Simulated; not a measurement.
The relaxed structure here is a generated cell of SiMo2: the first start was made by placing the elements on the sites of a structure type, and the end was not matched to a known phase here, so it may be hypothetical.

One stationary structure of SiMo$_{2}$. Calculation: r2SCAN (plane waves to 500 eV, PAW, scalar-relativistic).

```
CELL_PARAMETERS angstrom
     -2.19066     5.30479     2.30669
      2.19066    -5.30479     2.30669
      2.19066     5.30479    -2.30669
ATOMIC_POSITIONS crystal
  Mo 0.81198 0.74449 0.55647
  Mo 0.31198 0.75551 0.06749
  Mo 0.68802 0.24449 0.93251
  Mo 0.18802 0.25551 0.44353
  Si 0.75000 0.75000 0.00000
  Si 0.25000 0.25000 0.00000
```

Q: Determine the symmetry and give the standard cell with its independent sites.

A: Space group Ibam (No. 72); a = 4.381 Å, b = 10.610 Å, c = 4.613 Å, α = β = γ = 90.00°

| atom | site | symmetry | x | y | z |
|---|---|---|---|---|---|
| Mo | 8j | ..m | 0.2555 | 0.1880 | 0.0000 |
| Si | 4a | 222 | 0.0000 | 0.0000 | 0.2500 |

Q: Give the shortest distances between elements (the closest pairs, up to four, under 3.6 Å).

A: Si–Si 2.31 Å; Mo–Mo 2.56 Å; Mo–Si 2.56 Å.

| Property | Result |
|---|---|
| Volume per atom | 17.87 Å³ |
| Density | 6.81 g/cm³ |
| Band gap | zero (metallic) |
| Density of states at the Fermi level | about 1.2 states/eV/atom (0.05 eV Fermi–Dirac broadening, 15×15×15 k-mesh) |

No spin polarisation in the result.

The run could not lose the symmetry of its start: the end is stationary, and may be a saddle point rather than a minimum.
